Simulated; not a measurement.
PbO-type CmAs

The computed numbers are results of PBE+U (U_eff = 4 eV on Cm 5f), scalar-relativistic (collinear spin) in a plane-wave PAW code at 420 eV, Γ-centred 6×6×8 mesh, 0.05 eV Gaussian smearing; PAW files: the program's generated set soft_2.

```
Cm As
1.0
     5.26610    0.00000    0.00000
     0.00000    5.26610    0.00000
     0.00000    0.00000    3.56370
Cm As
2 2
Direct
  0.50000 0.00000 0.38420
  0.00000 0.50000 0.61580
  0.00000 0.00000 0.00000
  0.50000 0.50000 0.00000
```

This is a trial structure; measured cells of the compound in the Crystallography Open Database are in space group Fm-3m (rock salt).

Magnetic state: ferromagnetic, site spin moments Cm 6.88; As -0.15 μB.

Which orbitals carry the states at the Fermi level, and how many states are there?

Within 0.1 eV of it: As 4p 48 %, Cm 6d 42 % (shares among the projected shells). The density of states at the Fermi level is about 0.81 states/eV per cell, averaged over 0.3 eV.

Density of states (tetrahedra, averaged over 0.4 eV; states/eV per cell of 4 atoms; energy in eV from the Fermi level; projections on Löwdin-orthogonalised atomic orbitals, summed over sites):

```tsv
E	total	Cm 5f up	Cm 5f down	As 4p	Cm 6d up	Cm 6d down
-6.05	0.0	0.0	0.0	0.0	0.0	0.0
-5.65	34.6	33.8	0.0	0.4	0.2	0.0
-5.25	0.6	0.5	0.0	0.1	0.0	0.0
-4.85	0.6	0.1	0.0	0.3	0.1	0.1
-4.45	1.0	0.1	0.0	0.5	0.1	0.1
-4.05	1.8	0.1	0.0	0.9	0.3	0.2
-3.65	3.5	0.1	0.0	1.9	0.6	0.4
-3.25	3.4	0.1	0.0	1.9	0.5	0.5
-2.85	2.4	0.0	0.0	1.4	0.3	0.3
-2.45	3.1	0.0	0.0	2.0	0.5	0.4
-2.05	2.9	0.0	0.0	1.7	0.5	0.4
-1.65	2.8	0.0	0.1	1.6	0.6	0.4
-1.25	2.7	0.0	0.1	1.5	0.5	0.4
-0.85	3.1	0.0	0.1	1.8	0.6	0.4
-0.45	2.0	0.0	0.1	1.0	0.6	0.1
-0.05	0.8	0.0	0.0	0.4	0.2	0.1
0.35	1.9	0.0	0.0	0.5	1.0	0.2
0.75	2.6	0.0	0.1	0.4	1.3	0.4
1.15	2.7	0.0	0.3	0.3	0.8	1.0
1.55	3.9	0.0	0.9	0.3	0.8	1.4
1.95	9.4	0.0	6.5	0.2	1.2	1.0
2.35	20.6	0.0	17.9	0.3	1.2	0.6
2.75	9.7	0.0	6.4	0.4	1.4	0.8
3.15	3.8	0.0	0.8	0.3	1.1	1.0
3.55	4.0	0.0	0.4	0.4	1.1	1.4
3.95	3.6	0.0	0.2	0.4	1.0	1.2
4.35	3.2	0.0	0.2	0.4	0.9	1.1
4.75	3.3	0.0	0.1	0.5	1.1	0.9
5.15	3.3	0.0	0.1	0.6	1.0	0.9
5.55	3.6	0.0	0.1	0.8	1.1	0.9
5.95	3.4	0.0	0.1	0.8	0.7	0.9
```

Formal charges Cm³⁺, As³⁻ leave Cm³⁺ with an open 5f⁷ shell. The run still finds no gap: within 0.1 eV of the Fermi level the projected states are 48 % As 4p, 42 % Cm 6d.

Hund's first rule gives Cm³⁺ with 7 f electrons 7 unpaired spins, a spin moment of 7 μB; the run has 6.88 μB on Cm (atomic spheres) and 7.09 f electrons on orthogonalised orbitals. The moment is close to the ion's, so in this run the shell is localised and nearly fully polarised.

No spin–orbit coupling, a notable omission for heavy elements. The run wasn't fully tested for a lower electronic state. Site moments are of spin, integrated over atomic spheres.

Cost: a run of the calculation behind this (4 atoms in its input, 2 SCF iterations) took 74 s of wall time on 2 threads of Arm Neoverse V1, with a peak memory of 1.3 GiB. Command: `dft run input.yaml --threads 2 --pin off --max-ram 3072MiB --backend cpu --events-out ev --progress --plain --runs-dir out`. The host was shared, so the time is rough. The program was a development build.
